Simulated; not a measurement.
Input and command of a calculation (plane waves; scalar-relativistic PAW potentials unless the input names others):

```yaml
crystal:
  lattice:
    - [5.3704527588, -0.21919768, 0.21919768]
    - [-0.21919768, 5.3704527588, -0.21919768]
    - [0.21919768, -0.21919768, 5.3704527588]
  atoms:
    - { symbol: Sr, position: [0.5, 0.0, 0.5] }
    - { symbol: Sr, position: [0.5, 0.5, 0.0] }
    - { symbol: Sr, position: [0.0, 0.5, 0.5] }
    - { symbol: Zn, position: [0.0, 0.0, 0.0] }
basis:
  ecutwfc: 420
kpoints:
  mp_grid: { grid: [9, 9, 9], shift: [0.5, 0.5, 0.5] }
hamiltonian:
  xc: pbe
scf:
  occupations: { method: tetrahedron }
  mixing: { algorithm: msr1, beta: 0.7, ndim: 2 }
output:
  forces: true
  eigenvalues: true
  stress: true
```

```bash
dft run input.yaml --threads 1 --pin off --max-ram 1331MiB --backend cpu --events-out ev --progress --plain --runs-dir out
```

Abridged log:
```
Warning: output.forces, output.stress, relax.cell or npt_langevin: where a Kohn–Sham band that disperses or a degenerate level is filled in part under the method tetrahedron, the forces or the stress that this run publishes need not agree with its energy (scf.occupations.method in the input reference, under Limitations); prefer a smearing scheme for the forces or the stress
Pseudopotentials: kind: paw
Pseudopotential: Sr, paw, valence charge 10, recommended cutoff 420 eV (normal)
Pseudopotential: Zn, paw, valence charge 12, recommended cutoff 420 eV (normal)
Functional definition: PBE
Crystal: 4 atoms, lattice volume = 154.140 Å³
Basis set: ecut = 420 eV, 2999 PW (Γ), exchange–correlation on 72×72×72 points (8 copies of the dense FFT grid, shifted against one another)
Bands: 26, of which v1, the nominal top of the filled ones, is band 21 counted from 1 (20 counted from 0)
Symmetry: 12 space group operations
Space group: R-3m (ITA 166), of the structure as read, at distance tolerance 5.4e-5 Å
k-points: 85 of 729
Initial density: superposition of atomic densities (neutral atoms: chi_scale 0, normalization atom), corrected by the library's trained network
Initial wavefunctions: pseudopotential atomic-orbital guess
Functional: x = pbe(κ = 0.804, μ = 0.21951497), c = pbe(β = 0.06672455)
SCF iter   1: F=—  HF=-13951.156178 eV  |F-HF|=—  |Δ(HF+E_count)|=         —  Δρ=1.86e-3  dr2=8.59e-3  ethr=1.77e-3  ⟨swp⟩=10.8  Hψ=12844  notcnv=0
SCF iter   2: F=—  HF=-13951.158172 eV  |F-HF|=—  |Δ(HF+E_count)|=   1.99e-3  Δρ=1.01e-3  dr2=3.05e-3  ethr=2.05e-5  ⟨swp⟩=3.2  Hψ=5101  notcnv=0  defer=10
SCF iter   3: F=—  HF=-13951.158453 eV  |F-HF|=—  |Δ(HF+E_count)|=   2.81e-4  Δρ=6.99e-4  dr2=4.92e-4  ethr=7.25e-6  ⟨swp⟩=2.8  Hψ=3521  notcnv=0  defer=10
SCF iter   4: F=—  HF=-13951.158343 eV  |F-HF|=—  |Δ(HF+E_count)|=   1.10e-4  Δρ=6.03e-4  dr2=3.59e-4  ethr=1.17e-6  ⟨swp⟩=2.1  Hψ=3384  notcnv=0  defer=10
SCF iter   5: F=—  HF=-13951.158164 eV  |F-HF|=—  |Δ(HF+E_count)|=   1.79e-4  Δρ=1.34e-4  dr2=5.39e-5  ethr=8.54e-7  ⟨swp⟩=2.0  Hψ=3372  notcnv=0  defer=10
SCF iter   6: F=—  HF=-13951.158173 eV  |F-HF|=—  |Δ(HF+E_count)|=   9.18e-6  Δρ=9.42e-5  dr2=2.08e-5  ethr=1.28e-7  ⟨swp⟩=1.7  Hψ=2314  notcnv=0  defer=10
SCF iter   7: F=—  HF=-13951.158189 eV  |F-HF|=—  |Δ(HF+E_count)|=   1.62e-5  Δρ=1.54e-4  dr2=2.14e-5  ethr=4.96e-8  ⟨swp⟩=2.5  Hψ=3430  notcnv=0  defer=10
SCF iter   8: F=—  HF=-13951.158175 eV  |F-HF|=—  |Δ(HF+E_count)|=   1.42e-5  Δρ=4.53e-5  dr2=4.41e-6  ethr=4.96e-8  ⟨swp⟩=2.0  Hψ=3381  notcnv=0  defer=10
SCF iter   9: F=—  HF=-13951.158175 eV  |F-HF|=—  |Δ(HF+E_count)|=   3.39e-7  Δρ=2.50e-5  dr2=1.61e-6  ethr=1.05e-8  ⟨swp⟩=2.0  Hψ=2804  notcnv=0  defer=10
SCF iter  10: F=—  HF=-13951.158176 eV  |F-HF|=—  |Δ(HF+E_count)|=   8.53e-7  Δρ=1.56e-5  dr2=2.45e-7  ethr=3.84e-9  ⟨swp⟩=2.0  Hψ=2956  notcnv=0  defer=10
SCF iter  11: F=—  HF=-13951.158176 eV  |F-HF|=—  |Δ(HF+E_count)|=   2.66e-7  Δρ=1.15e-5  dr2=1.18e-7  ethr=2.38e-10  ⟨swp⟩=5.3  Hψ=8670  notcnv=0
SCF iter  12: F=-13951.158176 eV  HF=-13951.158176 eV  |F-HF|=6.38e-10  |Δ(HF+E_count)|=   1.66e-7  Δρ=1.90e-6  dr2=1.15e-8  ethr=2.38e-10  ⟨swp⟩=5.0  Hψ=7298  notcnv=0
SCF 1 converged in 12 iterations: F = -13951.158176 eV  dr2 = 1.15e-8
SCF converged after 12 iterations
Stability not checked: this state was not tested for a lower state beside it, because cold or Methfessel-Paxton smearing, or corrected tetrahedra, fill the levels in a way that the test cannot read (fill_not_monotonic; see scf.lower_state_search)
Free energy (F): -13951.158176 eV
Harris-Foulkes:  -13951.158176 eV  (|F-HF|=6.38e-10)
Internal energy: -13951.158124 eV  (E = F + TS)
E sigma→0 (E₀):  -13951.158176 eV
Entropy (-TS):   -0.000052 eV (-0.013 meV/atom)
Fermi energy:    6.609074 eV
--- Forces (eV/Å), atoms counted from 1 ---
  atom   1  Sr     0.00000000     0.00000000     0.00000000
  atom   2  Sr     0.00000000     0.00000000     0.00000000
  atom   3  Sr     0.00000000     0.00000000     0.00000000
  atom   4  Zn     0.00000000     0.00000000     0.00000000
--- Stress (GPa, compression-positive) ---
        1.271019       1.315216      -1.315216
        1.315216       1.271019       1.315216
       -1.315216       1.315216       1.271019
  P = ⅓ Tr σ = 1.2710 GPa (12.710 kbar)
```

Apart from outputs and empty bands, the input differs from a reference run on usual settings in scf.occupations.width: 0.1 → not typed; scf.occupations.method: "gaussian" → "tetrahedron"; scf.mixing.algorithm: not typed → "msr1"; scf.mixing.beta: not typed → 0.7; scf.mixing.ndim: not typed → 2; kpoints.mp_grid.shift: not typed → [0.5, 0.5, 0.5]. The reference, at the same geometry (not necessarily relaxed), gave pressure 1.28 GPa, largest force 0.000 eV/Å, no gap on the mesh. This run converged in 12 SCF iterations (reference: 7) with an energy at zero smearing 2.47 meV/atom below the reference's, pressure 1.27 GPa, largest force 0.000 eV/Å, no gap on the mesh.

Cost: of two timed runs behind this (inputs of 4 atoms), the shorter took 45 s of wall time and the longer 49 s, on one thread (processor not recorded). Among them: PBE single point, 45 s. The program was a development build.
